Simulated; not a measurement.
The relaxed structure here is a generated cell of AlRu: the first start was made by placing the elements on the sites of a structure type, and the end was not matched to a known phase here, so it may be hypothetical.

The end point of a relaxation of AlRu. Space group Pnma (No. 62), AFLOW prototype AB_oP8_62_c_c (B16, as in GeS). All values below come from r2SCAN (plane waves to 500 eV, PAW, scalar-relativistic).

```cif
data_Al4Ru4
_chemical_formula_sum 'Ru4 Al4'
_space_group_name_H-M_alt 'P 1'
_space_group_IT_number 1
_cell_length_a 9.40542
_cell_length_b 2.92797
_cell_length_c 4.09798
_cell_angle_alpha 90.000
_cell_angle_beta 90.000
_cell_angle_gamma 90.000
loop_
_space_group_symop_operation_xyz
  'x, y, z'
loop_
_atom_site_label
_atom_site_type_symbol
_atom_site_fract_x
_atom_site_fract_y
_atom_site_fract_z
_atom_site_occupancy
Ru1 Ru 0.12825 0.75000 0.91564 1
Ru2 Ru 0.62825 0.75000 0.58436 1
Ru3 Ru 0.87175 0.25000 0.08436 1
Ru4 Ru 0.37175 0.25000 0.41564 1
Al1 Al 0.89240 0.75000 0.58571 1
Al2 Al 0.39240 0.75000 0.91429 1
Al3 Al 0.10760 0.25000 0.41429 1
Al4 Al 0.60760 0.25000 0.08571 1
```

| Quantity | Value |
|---|---|
| Volume per atom | 14.11 Å³ |
| Density | 7.54 g/cm³ |
| Band gap | zero (metallic) |
| Density of states at the Fermi level | about 0.50 states/eV/atom (0.05 eV Fermi–Dirac broadening, 5×16×11 k-mesh) |
| Shortest distances | Al–Ru 2.48 Å; Al–Al 2.59 Å; Ru–Ru 2.91 Å |
| k-mesh | 5×16×11 |

Band energies at high-symmetry points (eV from the Fermi level; labels of this space group; no spin-orbit coupling), from −5 eV up to 1.9 eV:

```tsv
point	energies
Γ	-4.05 -4.03 -3.66 -3.47 -3.23 -3.03 -2.97 -2.50 -2.40 -1.82 -1.31 -1.08 -1.08 -1.02 -0.72 -0.64 -0.40 -0.38 -0.15 0.16 0.83 1.14
X	-3.96 -3.96 -3.60 -3.60 -3.22 -3.22 -2.60 -2.60 -1.89 -1.89 -1.58 -1.58 -1.23 -1.23 -0.92 -0.92 -0.49 -0.49 0.52 0.52 1.08 1.08
S	-4.17 -4.17 -4.17 -4.17 -3.33 -3.33 -3.33 -3.33 -2.76 -2.76 -2.76 -2.76 -1.21 -1.21 -1.21 -1.21 1.12 1.12 1.12 1.12
Y	-4.18 -4.18 -4.16 -4.16 -3.46 -3.46 -3.41 -3.41 -2.65 -2.65 -2.60 -2.60 -1.36 -1.36 -0.97 -0.97 0.37 0.37 1.66 1.66
Z	-4.27 -4.27 -3.26 -3.26 -2.27 -2.27 -1.78 -1.78 -1.71 -1.71 -1.51 -1.51 -0.97 -0.97 -0.60 -0.60 -0.31 -0.31 0.65 0.65
U	-4.97 -4.97 -3.94 -3.94 -3.85 -3.85 -2.16 -2.16 -1.84 -1.84 -1.81 -1.81 -1.32 -1.32 -1.32 -1.32 -0.40 -0.40 -0.19 -0.19 0.60 0.60
R	-3.94 -3.94 -3.94 -3.94 -2.75 -2.75 -2.75 -2.75 -1.93 -1.93 -1.93 -1.93 -1.31 -1.31 -1.31 -1.31 0.59 0.59 0.59 0.59
T	-4.16 -4.16 -3.77 -3.77 -2.71 -2.71 -2.63 -2.63 -2.58 -2.58 -1.35 -1.35 -1.31 -1.31 -1.17 -1.17 0.29 0.29 0.51 0.51 1.86 1.86
```

No spin polarisation in the result.

The run could not lose the symmetry of its start, so the end can be a saddle point.
